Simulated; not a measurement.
SnS:
```cif
data_S4Sn4
_chemical_formula_sum 'Sn4 S4'
_space_group_name_H-M_alt 'Cmcm'
_space_group_IT_number 63
_space_group_name_Hall '-C 2c 2'
_cell_length_a 3.68069
_cell_length_b 10.89655
_cell_length_c 5.57223
_cell_angle_alpha 90.000
_cell_angle_beta 90.000
_cell_angle_gamma 90.000
loop_
_atom_site_label
_atom_site_type_symbol
_atom_site_symmetry_multiplicity
_atom_site_Wyckoff_symbol
_atom_site_fract_x
_atom_site_fract_y
_atom_site_fract_z
_atom_site_occupancy
Sn1 Sn 4 c 0.00000 0.14276 0.25000 1
S1 S 4 c 0.00000 0.19314 0.75000 1
```
(The calculation used a cell of 4 atoms; values per cell refer to that cell.)

Relaxed at zero pressure with the unnamed program at the LDA level (PAW).

Task: The volume is lowered by 9 % and shape and atoms relax at that volume. What pressure results, and how do the axes share the change?

Result: 2.5 GPa; a -2.9 %, b -4.2 %, c -2.2 %; the energy rises by 17 meV/atom.

Task: Give the new structure.

Result: 
Space group Cmcm (No. 63); a = 3.573 Å, b = 10.444 Å, c = 5.450 Å, α = 90.00°, β = 90.00°, γ = 90.00°

```csv
atom,site,symmetry,x,y,z
Sn,4c,m2m,0.0000,0.1333,0.2500
S,4c,m2m,0.0000,0.1922,0.7500
```

The phase is kept; no other phase was compared at this pressure.

The first step of the workflow began from a Materials Project structure, measured or hypothetical; the Crystallography Open Database files this formula in space group No. 63, but the cells were not matched. It is not the phase usual at ambient conditions (space group No. 62). The LDA relaxation kept the symmetry of its start; whether a distortion lowers the energy is not shown. A crystal of weakly bound layers computed without a dispersion correction: the cell and the soft elastic constants depend strongly on that. Scalar-relativistic: spin–orbit coupling is off unless named, which matters more the heavier the elements.

Potentials: the later of the program's two PAW sets.
